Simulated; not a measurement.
CaGeS3O12: ⁴³Ca NMR of the central transition

Cell: a Materials Project structure (computed, not necessarily an observed phase), atoms as given.

Space group R3c:H (No. 161); a = 8.8737, c = 21.4863 Å, γ = 120.00°.

| site | Wyckoff | site symmetry | x | y | z |
| --- | --- | --- | --- | --- | --- |
| Ca | 6a | 3. | 0.0000 | 0.0000 | 0.3727 |
| Ge | 6a | 3. | 0.0000 | 0.0000 | 0.6475 |
| S | 18b | 1 | 0.9250 | 0.2870 | 0.5839 |
| O11 | 18b | 1 | 0.1852 | 0.9870 | 0.3048 |
| O17 | 18b | 1 | 0.7800 | 0.9222 | 0.6931 |
| O23 | 18b | 1 | 0.9899 | 0.7571 | 0.4056 |
| O29 | 18b | 1 | 0.9215 | 0.1144 | 0.5892 |

One atom of each set is listed; the run and its k-mesh use a cell of 34 atoms with edges of 8.81, 8.81, 8.81 Å.

The numbers come from a DFT calculation (PBE, plane waves and PAW, scalar-relativistic, 420 eV cutoff, Γ-centred 3×3×3 k-points, Fermi–Dirac smearing 0.02 eV).

⁴³Ca has I = 7/2 and Q = -40.80 mb (Pyykkö 2018); at 21.1 T its Larmor frequency is ν₀ = 60.5 MHz. Only the quadrupole interaction is simulated: positions count from each site's isotropic chemical shift, and J coupling is left out, as are shift anisotropy and dipolar coupling, which fast spinning averages.

Problem. What does the ⁴³Ca spectrum (fast magic-angle spinning) show for each site?

Solution. 

```csv
site,first shell,C_Q (MHz),η,P_Q (MHz),δ_QIS (ppm),breadth (kHz)
Ca,6 O at 2.23–2.24 Å,-2.86,0.00,2.86,-5.70,0.739
```

δ_QIS = −(ν_Q²/30ν₀²)[I(I+1) − 3/4](1 + η²/3) × 10⁶ ppm with ν_Q = 3|C_Q|/[2I(2I−1)]; it falls as 1/B₀² in ppm, and the breadth as 1/B₀ in kHz.

An axis of threefold or higher order runs through Ca, so V_zz lies along it and η is zero.

The largest force is 0.7 eV/Å, so the atoms aren't at the calculated equilibrium and relaxing them would move these values.

Hardware: 1 thread of Arm Neoverse V1 (aarch64; 8 cores open to the job, memory cap 2.5 GiB, no GPU), a shared host with a load of 0.4 a core. Wall time 97 s, CPU time 97 s, peak memory 0.98 GiB.
